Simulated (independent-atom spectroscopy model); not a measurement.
Neutron scattering length density of Bi₂Te₂Pb₄S₅

Material: Bi₂Te₂Pb₄S₅, density 7.427 g/cm³ (from a cell in the Crystallography Open Database). Computed from tabulated neutron scattering lengths and cross sections; absorption goes as the wavelength, and magnetic scattering is left out.

Wavelength 2.5 Å.

```
Scattering length density                                : 2.16 × 10⁻⁶ Å⁻²
Critical q                                               : 0.0104 Å⁻¹
Absorption coefficient                                   : 0.0479 cm⁻¹
Incoherent coefficient                                   : 0.000656 cm⁻¹
N × coherent cross section (no crystal structure)        : 0.205 cm⁻¹
1/e length, absorption and incoherent                    : 206 mm
X-ray scattering length density at Cu Kα (rₑNΣf₁, Henke) : 49.8 × 10⁻⁶ Å⁻²
```
